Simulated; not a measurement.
Computed with an electronic-structure code (plane waves, PAW, 600 eV cutoff): r²SCAN, scalar-relativistic, no spin polarisation, 12×12×12 k-mesh, Gaussian smearing of 0.05 eV. The datasets are the program's generated set soft_2.

A compound XO has these computed properties.

```json
{
 "Space group": "Fm-3m (No. 225)",
 "Conventional cell": "a = 5.365 Å, b = 5.365 Å, c = 5.365 Å, α = 90.00°, β = 90.00°, γ = 90.00°",
 "Volume": "19.30 Å³/atom",
 "Band gap": "zero (metallic)",
 "Density of states at the Fermi level": "0.53 states/(eV·atom)",
 "Bader charges": "X 1.55; O -1.55 e",
 "f electrons (orthogonalised atomic orbitals)": "X 0.55",
 "Formation energy from the elements (0 K, uncorrected)": "-2.79 eV/atom",
 "Bulk modulus (Birch–Murnaghan)": "114 GPa"
}
```

Sites: X on 4b, O on 4a.

Problem. Which element is X?
A. Ra
B. Fr
C. Ac
D. Pa

Solution. C. X is Ac, so the compound is AcO.

The structure was built from a prototype; whether the compound forms in it isn't claimed.

Spin–orbit coupling, which matters for such heavy elements, is left out. The cell is a metal with an odd number of electrons, and spin polarisation wasn't tried.

Cost: 6 of the runs behind this (r2SCAN single point; inputs of 2 atoms) needed 2.9 to 12 s of wall time each (median 3.1 s), on 2 threads of Intel Xeon 6975P-C (Granite Rapids). The hosts were shared, so the times are rough. The program was a development build.
